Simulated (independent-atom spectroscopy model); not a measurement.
## Electron-excited X-ray lines of Li₄ZnP₂S₈

Material: Li₄ZnP₂S₈, density 2.155 g/cm³ (from a DFT-relaxed cell). Calculated thin-foil intensities (RBEB ionisation, xraylib yields and rates) for an ideal detector. Only a fixed set of main lines is modelled (Kα, Kβ; from Sc Lℓ, Lη, Lα, Lβ1-4,6,15, Lγ1-3; from Gd Mα and Mβ, which are rough), and Siegbahn partners within 80 eV are merged at their weighted mean. Lines under 0.5 % are left out.

Conditions: 200 keV beam, spectrum up to 20 keV.

```csv
energy (keV),assignment,relative intensity
0.884,Zn Lℓ,0.74
1.012,"Zn Lα1,2",13.2
1.035,Zn Lβ1,5.1
1.107,"Zn Lβ3,4",0.69
2.010,"P Kα1,2",24.1
2.136,"P Kβ1,3",1.1
2.307,"S Kα1,2",100.0
2.464,"S Kβ1,3",6.2
8.631,"Zn Kα1,2",12.3
9.572,"Zn Kβ1,3",1.7
```

Question: How do the shares of the listed intensity compare with the atomic fractions?

Answer: S: 64.3 % of the intensity, 53.3 % of the atoms; Zn: 20.5 % of the intensity, 6.7 % of the atoms; P: 15.2 % of the intensity, 13.3 % of the atoms. Ionisation cross sections and fluorescence yields differ from line to line. No peak is listed for Li (not excited, outside the range or under the cut).
